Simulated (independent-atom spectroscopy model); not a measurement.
# SrPSe₃: electron backscattering and penetration

Material: SrPSe₃, density 4.306 g/cm³ (from a DFT-relaxed cell). Monte Carlo simulation with 6000 electron tracks, free-atom Dirac elastic cross sections and the Joy-Luo stopping power; no straggling, secondaries or channelling.

Input settings:

```yaml
task: "sem"
elements: ["Sr", "P", "Se"]
counts: [1, 1, 3]
density: 4.306   # g/cm^3
beam_energy: [2, 25, 50]   # keV
tilt: 45   # deg
```

Beam tilt 45° from the normal.

| beam (keV) | backscatter coefficient | mean exit energy / beam energy | depth holding 99 % of tracks (nm) | median deposition depth (nm) | radius holding 90 % of exits (nm) |
| --- | --- | --- | --- | --- | --- |
| 2 | 0.40 | 0.71 | 58 | 15 | 34 |
| 25 | 0.42 | 0.76 | 3000 | 840 | 1800 |
| 50 | 0.43 | 0.75 | 9500 | 2700 | 5800 |

Run: 1.6 s of CPU time on 1 thread of Intel(R) Xeon(R) Processor @ 2.60GHz (shared host), peak memory 0.87 GiB.
